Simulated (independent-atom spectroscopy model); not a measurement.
**X-ray reflectivity of SnO₂ / Ru / ZnSe / MoSe₂ / Al₂O₃**

Model calculation of the specular X-ray reflectivity by Parratt recursion with Névot-Croce roughness and Henke factors; no beam divergence or background; θ is the grazing angle of incidence, not 2θ. Photon energy 17479.3 eV; layers from the top.

```tsv
layer	density (g/cm³)	thickness (nm)	roughness of its top (nm)
SnO₂	6.6	3.44	0.6
Ru	12.03	30	0.96
ZnSe	4.82	5.63	0.74
MoSe₂	6.02	7.61	0.93
Al₂O₃	3.95	substrate	0.77
```

```csv
θ (°),log₁₀ R
0.06,-0.01
0.07,-0.01
0.08,-0.01
0.09,-0.01
0.1,-0.01
0.11,-0.01
0.12,-0.02
0.13,-0.02
0.14,-0.02
0.15,-0.02
0.16,-0.03
0.17,-0.03
0.18,-0.04
0.19,-0.05
0.2,-0.06
0.21,-0.12
0.22,-0.85
0.23,-0.64
0.24,-1.07
0.25,-2.24
0.26,-1.30
0.27,-1.49
0.28,-2.34
0.29,-2.54
0.3,-2.03
0.31,-2.08
0.32,-2.40
0.33,-2.45
0.34,-2.33
0.35,-2.50
0.36,-2.97
0.37,-2.85
0.38,-2.57
0.39,-2.60
0.4,-2.95
0.41,-3.95
0.42,-3.72
0.43,-2.94
0.44,-2.68
0.45,-2.71
```

The reflectivity stays below one half from 0.22° on. Away from its ends the grid shows 6 minima deeper than 0.02 in log₁₀ R, and log₁₀ R is -2.7 at 0.45°.
